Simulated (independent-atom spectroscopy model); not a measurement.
## X-ray reflectivity of Ag / GaN

Calculated: specular X-ray reflectivity by Parratt recursion with Névot-Croce roughness and Henke factors; no beam divergence or background; θ is the grazing angle of incidence, not 2θ. Photon energy 6930.3 eV; layers from the top.

```
layer  density (g/cm³)  thickness (nm)  roughness of its top (nm)
   Ag             9.71            2.39                       0.38
  GaN             6.15       substrate                        0.8
```

(θ (°), log₁₀ R): (0.100, -0.02), (0.150, -0.03), (0.200, -0.04), (0.250, -0.06), (0.300, -0.08), (0.350, -0.11), (0.400, -0.37), (0.450, -0.80), (0.500, -1.03), (0.550, -1.21), (0.600, -1.35), (0.650, -1.49), (0.700, -1.61), (0.750, -1.72), (0.800, -1.82), (0.850, -1.93), (0.900, -2.03), (0.950, -2.13), (1.000, -2.23), (1.050, -2.32), (1.100, -2.42), (1.150, -2.52), (1.200, -2.61), (1.250, -2.71), (1.300, -2.81), (1.350, -2.90), (1.400, -3.00), (1.450, -3.10), (1.500, -3.19), (1.550, -3.29), (1.600, -3.38), (1.650, -3.47), (1.700, -3.56), (1.750, -3.65), (1.800, -3.73), (1.850, -3.81), (1.900, -3.89), (1.950, -3.96), (2.000, -4.03), (2.050, -4.10)

The reflectivity stays below one half from 0.4° on. Away from its ends the grid shows no minima deeper than 0.02 in log₁₀ R, and log₁₀ R is -4.1 at 2.05°.
